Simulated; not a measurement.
hypothetical SiO2 (CdI2 type)

```yaml
crystal:
  lattice:
    - [2.67867, 0.00000, 0.00000]
    - [-1.33934, 2.31980, 0.00000]
    - [0.00000, 0.00000, 5.46115]
  atoms:
    - { symbol: Si, position: [0.00000, 0.00000, 0.00000] }
    - { symbol: O, position: [0.66667, 0.33333, 0.16705] }
    - { symbol: O, position: [0.33333, 0.66667, 0.83295] }
```

Method: PBEsol (plane waves to 420 eV, PAW, scalar-relativistic). Harmonic phonons by density-functional perturbation theory on a 10×10×6 k mesh, in cm⁻¹; i marks imaginary ones, q is in fractions of the reciprocal vectors of the cell shown, and the three acoustic modes at Γ are left out. The non-analytic (LO-TO) term is not included, so polar modes at Γ have their transverse values. SiO2 was placed on the CdI2 prototype; in this space group it isn't among the measured cells at hand, so it is a hypothetical phase, unless it forms under other conditions; the measured cells at hand, among them high-temperature and high-pressure phases, have space group No. 92 or 136 or 152 or 180. SiO2 was relaxed with its symmetry unable to fall. The cell is layered and PBEsol has no dispersion term, so the layer spacing and the lowest modes at A, in which whole layers move against each other, are uncertain.

Q: List the wavenumbers at Γ, M = (0.5, 0.0, 0.0), A = (0.0, 0.0, 0.5), L = (0.5, 0.0, 0.5), with degeneracies.

A: 
```tsv
q	wavenumbers (cm⁻¹)
Γ	543 (×2), 567 (×2), 688, 876
M = (0.5, 0.0, 0.0)	296, 397, 444, 504, 524, 649, 722, 745, 841
A = (0.0, 0.0, 0.5)	5 (×2), 15, 543 (×2), 567 (×2), 688, 947
L = (0.5, 0.0, 0.5)	299, 397, 444, 503, 524, 649, 722, 745, 837
```
